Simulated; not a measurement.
Starting cell, hypothetical SiGe (CsCl type):

```yaml
crystal:
  lattice:
    - [6.50324, 0.00000, 0.00000]
    - [3.25162, 3.25162, 0.00000]
    - [0.00000, 0.00000, 3.25162]
  atoms:
    - { symbol: Ge, position: [0.00000, 0.00000, 0.00000] }
    - { symbol: Ge, position: [0.50000, 0.00000, 0.00000] }
    - { symbol: Si, position: [0.00000, 0.50000, 0.50000] }
    - { symbol: Si, position: [0.50000, 0.50000, 0.50000] }
```

The atoms are displaced by Q × the pattern below (from a DFPT mode at M = (0.5, 0.5, 0.0), largest move 1; Q in Å), at fixed cell. (q is in reciprocal vectors of the primitive cell; the cell shown is doubled to hold the pattern.)

| atom | x | y | z |
|---|---|---|---|
| Ge1 | 0.000 | 0.000 | -1.000 |
| Ge2 | 0.000 | 0.000 | 1.000 |

Atoms not listed stay in place.

Calculation: PBE (plane waves to 420 eV, PAW, scalar-relativistic). k mesh 14×14×14 (Γ-centred), Fermi-Dirac smearing 0.05 eV. The energy includes the smearing's −TS. With partly filled bands, energies and forces of such displacements shift with the k mesh and the smearing. On this mesh the relaxed cell isn't quite at rest: it carries a pressure of -0.2 GPa (compression positive) at the zero of the scan. SiGe was placed on the CsCl prototype; in this space group it isn't among the measured cells at hand, so it is a hypothetical phase, unless it forms under other conditions. SiGe was relaxed with its symmetry unable to fall. The zero of ΔE is the undisplaced structure.

Successive frames, forces in eV/Å:

```csv
frame,ΔE (meV/cell),F on Ge1,F on Ge2,F on Si3,F on Si4
Q = 0.110 Å,-17,"(0.000, 0.000, -0.148)","(0.000, 0.000, 0.148)","(0.000, 0.000, 0.000)","(0.000, 0.000, 0.000)"
Q = 0.000 Å,0,"(0.000, 0.000, 0.000)","(0.000, 0.000, 0.000)","(0.000, 0.000, 0.000)","(0.000, 0.000, 0.000)"
Q = -0.110 Å,-17,"(0.000, 0.000, 0.148)","(0.000, 0.000, -0.148)","(0.000, 0.000, 0.000)","(0.000, 0.000, 0.000)"
```

**Question.** What are the energy and the forces in the next frame, Q = -0.220 Å?

**Answer.** ΔE (meV/cell) = -58.

```
atom     Fx     Fy      Fz
----  -----  -----  ------
Ge1   0.000  0.000   0.206
Ge2   0.000  0.000  -0.206
Si3   0.000  0.000   0.000
Si4   0.000  0.000   0.000
```

(A displaced cell: forces are minus the slopes of the energy, force constants its curvatures, and phonons follow from these.)
